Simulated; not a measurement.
# SnTe: one structure

Space group R3m, hexagonal axes (No. 160); a = 4.526 Å, b = 4.526 Å, c = 11.242 Å, α = 90.00°, β = 90.00°, γ = 120.00°

| atom | site | symmetry | x | y | z |
|---|---|---|---|---|---|
| Sn | 3a | 3m | 0.0000 | 0.0000 | 0.2418 |
| Te | 3a | 3m | 0.0000 | 0.0000 | 0.7582 |

### Question
Which lines does a powder of this crystal give with Mo Kα radiation (λ = 0.71073 Å)?

### Answer
Simulated powder pattern, Mo Kα, λ = 0.71073 Å (kinematic, ideal powder, no thermal factors, no anomalous dispersion; the 30 strongest lines at most, above 1 %, up to 2θ = 45°):

| 2θ (°) | d (Å) | I/Imax (%) | hkl |
|---|---|---|---|
| 10.88 | 3.747 | 1.2 | (0003) |
| 12.69 | 3.215 | 100 | (0 1 -1 2) |
| 17.90 | 2.284 | 40 | (1 0 -1 4) |
| 18.07 | 2.263 | 41 | (1 1 -2 0) |
| 21.00 | 1.950 | 1.8 | (0 1 -1 5) |
| 21.14 | 1.937 | 1.3 | (1 1 -2 3) |
| 21.87 | 1.874 | 7.2 | (0006) |
| 22.14 | 1.851 | 23 | (2 0 -2 2) |
| 25.54 | 1.608 | 15 | (0 2 -2 4) |
| 27.67 | 1.486 | 1.5 | (1 0 -1 7) |
| 28.51 | 1.443 | 20 | (1 1 -2 6) |
| 28.72 | 1.433 | 21 | (1 2 -3 2) |
| 31.17 | 1.323 | 6.9 | (0 1 -1 8) |
| 31.46 | 1.311 | 15 | (2 1 -3 4) |
| 31.56 | 1.307 | 7.9 | (3 0 -3 0) |
| 36.26 | 1.142 | 4.2 | (2 0 -2 8) |
| 36.61 | 1.132 | 4.8 | (2 2 -4 0) |
| 37.93 | 1.094 | 1.7 | (1 1 -2 9) |
| 38.09 | 1.089 | 1.1 | (2 1 -3 7) |
| 38.40 | 1.081 | 3.1 | (1 0 -1 10) |
| 38.73 | 1.072 | 7.3 | (3 0 -3 6)+(0 3 -3 6) |
| 38.89 | 1.067 | 7.8 | (3 1 -4 2) |
| 40.80 | 1.020 | 5.6 | (1 2 -3 8) |
| 41.03 | 1.014 | 6.3 | (1 3 -4 4) |
| 42.74 | 0.975 | 2.1 | (0 2 -2 10) |
| 43.05 | 0.969 | 5.0 | (2 2 -4 6) |
| 43.20 | 0.965 | 2.7 | (0 4 -4 2) |

Cell and atoms are relaxed ones (PBE, not spin-polarised, no dispersion term). This is a model phase: the elements were set into a structure type, and it need not exist. Worked out with spglib and pymatgen to 0.01 Å.
